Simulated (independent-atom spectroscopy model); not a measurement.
**X-ray reflectivity of Fe / IrO₂ / ZrO₂ / Nb₂O₅ / Si**

Model calculation of the specular X-ray reflectivity by Parratt recursion with Névot-Croce roughness and Henke factors; no beam divergence or background; θ is the grazing angle of incidence, not 2θ. Photon energy 6930.3 eV; layers from the top.

| layer | density (g/cm³) | thickness (nm) | roughness of its top (nm) |
| --- | --- | --- | --- |
| Fe | 7.18 | 1.65 | 0.14 |
| IrO₂ | 10.81 | 9.96 | 0.55 |
| ZrO₂ | 4.89 | 11.6 | 0.11 |
| Nb₂O₅ | 3.99 | 10 | 1 |
| Si | 2.33 | substrate | 0.22 |

| θ (°) | log₁₀ R |
| --- | --- |
| 0.08 | -0.01 |
| 0.11 | -0.01 |
| 0.14 | -0.02 |
| 0.17 | -0.02 |
| 0.2 | -0.02 |
| 0.23 | -0.03 |
| 0.26 | -0.04 |
| 0.29 | -0.04 |
| 0.32 | -0.05 |
| 0.35 | -0.07 |
| 0.38 | -0.09 |
| 0.41 | -0.13 |
| 0.44 | -0.17 |
| 0.47 | -0.25 |
| 0.5 | -0.35 |
| 0.53 | -0.47 |
| 0.56 | -0.63 |
| 0.59 | -0.92 |
| 0.62 | -1.39 |
| 0.65 | -1.82 |
| 0.68 | -1.91 |
| 0.71 | -1.99 |
| 0.74 | -1.95 |
| 0.77 | -1.78 |
| 0.8 | -1.69 |
| 0.83 | -1.73 |
| 0.86 | -1.86 |
| 0.89 | -2.00 |
| 0.92 | -2.11 |
| 0.95 | -2.26 |
| 0.98 | -2.60 |
| 1.01 | -3.34 |
| 1.04 | -3.86 |
| 1.07 | -3.13 |
| 1.1 | -2.97 |
| 1.13 | -2.98 |
| 1.16 | -2.90 |
| 1.19 | -2.73 |
| 1.22 | -2.64 |
| 1.25 | -2.68 |
| 1.28 | -2.85 |
| 1.31 | -3.10 |
| 1.34 | -3.33 |
| 1.37 | -3.49 |
| 1.4 | -3.81 |
| 1.43 | -4.72 |
| 1.46 | -4.33 |
| 1.49 | -3.68 |
| 1.52 | -3.47 |
| 1.55 | -3.46 |
| 1.58 | -3.49 |
| 1.61 | -3.43 |
| 1.64 | -3.33 |
| 1.67 | -3.31 |
| 1.7 | -3.43 |
| 1.73 | -3.72 |
| 1.76 | -4.20 |
| 1.79 | -4.68 |
| 1.82 | -4.94 |
| 1.85 | -5.72 |

The reflectivity stays below one half from 0.5° on. Away from its ends the grid shows 4 minima deeper than 0.02 in log₁₀ R, and log₁₀ R is -5.7 at 1.85°.
